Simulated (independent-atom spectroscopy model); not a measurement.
Calculated for a thin film: kinematic factor at the mean atomic weight, Rutherford cross section in the laboratory frame with L'Ecuyer screening, area = atoms × cross section. Energy loss, isotope splitting and nuclear resonances are left out, resolution is ideal, and atoms about as light as the ion give no peak. Conditions: 2 MeV ⁴He ions, scattering angle 170°.

Q: Every element of the compound shows at least one peak. Which elements are present, and in what ratio?

```tsv
energy (keV)	relative intensity
1275	49.2
1344	6.8
1668	100.0
```

In this model the signal per atom, relative to the largest, is 0.197 for the peak at 1275, 0.274 for the peak at 1344, 1.00 for the peak at 1668.

A: Sr₄CaCl₁₀. Assignments: 1275 Cl, 1344 Ca, 1668 Sr. Intensity over signal per atom gives Cl 49.2/0.197 ≈ 250, Ca 6.8/0.274 ≈ 25, Sr 100.0/1.00 ≈ 100, in the ratio 10 : 1 : 4.
